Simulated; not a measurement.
**Bi2S3 — Bi-209 NMR of the central transition**

Cell: an entry of the Crystallography Open Database (COD), ions relaxed with PBE at fixed cell.

```cif
data_structure
_symmetry_space_group_name_H-M 'P 1'
_symmetry_Int_Tables_number 1
_cell_length_a 11.2690
_cell_length_b 3.9717
_cell_length_c 11.1290
_cell_angle_alpha 90.000
_cell_angle_beta 90.000
_cell_angle_gamma 90.000
_cell_volume 498.10
loop_
_atom_site_label
_atom_site_type_symbol
_atom_site_fract_x
_atom_site_fract_y
_atom_site_fract_z
_atom_site_occupancy
Bi1 Bi 0.01034 0.25000 0.67506 1
Bi2 Bi 0.48966 0.75000 0.17506 1
Bi3 Bi 0.51034 0.25000 0.82494 1
Bi4 Bi 0.98966 0.75000 0.32494 1
Bi5 Bi 0.33677 0.25000 0.46801 1
Bi6 Bi 0.16323 0.75000 0.96801 1
Bi7 Bi 0.83677 0.25000 0.03199 1
Bi8 Bi 0.66323 0.75000 0.53199 1
S9 S 0.05001 0.25000 0.12935 1
S10 S 0.44999 0.75000 0.62935 1
S11 S 0.55001 0.25000 0.37065 1
S12 S 0.94999 0.75000 0.87065 1
S13 S 0.37741 0.25000 0.05641 1
S14 S 0.12259 0.75000 0.55641 1
S15 S 0.87741 0.25000 0.44359 1
S16 S 0.62259 0.75000 0.94359 1
S17 S 0.21651 0.25000 0.80639 1
S18 S 0.28349 0.75000 0.30639 1
S19 S 0.71651 0.25000 0.69361 1
S20 S 0.78349 0.75000 0.19361 1
```

Atom numbers follow the list; atoms alike are taken as one site, whose name carries the number of the first.

Level of theory: DFT, PBE, plane waves and PAW, scalar-relativistic, 420 eV cutoff, Γ-centred 3×7×3 k-points, Fermi–Dirac smearing 0.02 eV.

Bi-209 has I = 9/2 and Q = -516.0 mb (Pyykkö 2018); at 35.2 T its Larmor frequency is ν₀ = 245.1 MHz (from the bare nuclear moment; shielding lowers the observed one by a per cent or two). Only the quadrupole interaction is simulated: positions count from each site's isotropic chemical shift, and shift anisotropy, dipolar and J coupling are left out.

Question: What does the Bi-209 spectrum (static powder) show for each site?

Answer: 

```tsv
site	first shell	C_Q (MHz)	η	P_Q (MHz)	δ_QIS (ppm)	breadth (kHz)
Bi1	7 S at 2.70–3.32 Å	-78.5	0.89	88.3	-180	330
Bi5	7 S at 2.64–3.28 Å	222	0.10	222	-1142	1578
```

δ_QIS = −(ν_Q²/30ν₀²)[I(I+1) − 3/4](1 + η²/3) × 10⁶ ppm with ν_Q = 3|C_Q|/[2I(2I−1)]; it falls as 1/B₀² in ppm, and the breadth as 1/B₀ in kHz.

Spin–orbit coupling is left out, which by the program's warning shifts gradients at and beside heavy atoms such as Bi by some per cent, and by up to a factor of two. Newer work puts Q(²⁰⁹Bi) near −420 mb, which would lower these couplings by about a fifth.

Run time: the run behind this (20 atoms in its input) took 3.2 min of wall time on 2 threads of Intel Xeon at 2.5 GHz (Skylake/Cascade Lake), with a peak memory of 1.5 GiB. Launch command: `dft run input.yaml --threads 2 --pin off --max-ram 5120MiB --backend cpu --events-out ev --progress --plain --runs-dir out`. The host was shared with other jobs. The program was a development build.
